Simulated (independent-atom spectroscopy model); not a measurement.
Electron backscattering and penetration of Sm₂Re₃B₆

Material: Sm₂Re₃B₆, density 11.358 g/cm³ (from a DFT-relaxed cell). Monte Carlo simulation with 6000 electron tracks, free-atom Dirac elastic cross sections and the Joy-Luo stopping power; no straggling, secondaries or channelling.

Beam tilt 30° from the normal.

| beam (keV) | backscatter coefficient | mean exit energy / beam energy | depth holding 99 % of tracks (nm) | median deposition depth (nm) | radius holding 90 % of exits (nm) |
| --- | --- | --- | --- | --- | --- |
| 5 | 0.44 | 0.75 | 100 | 29 | 51 |
| 25 | 0.49 | 0.78 | 1200 | 340 | 630 |
| 30 | 0.48 | 0.77 | 1600 | 440 | 850 |

Run: 1.6 s of CPU time on 1 thread of Intel(R) Xeon(R) Processor @ 2.60GHz (shared host), peak memory 0.87 GiB.
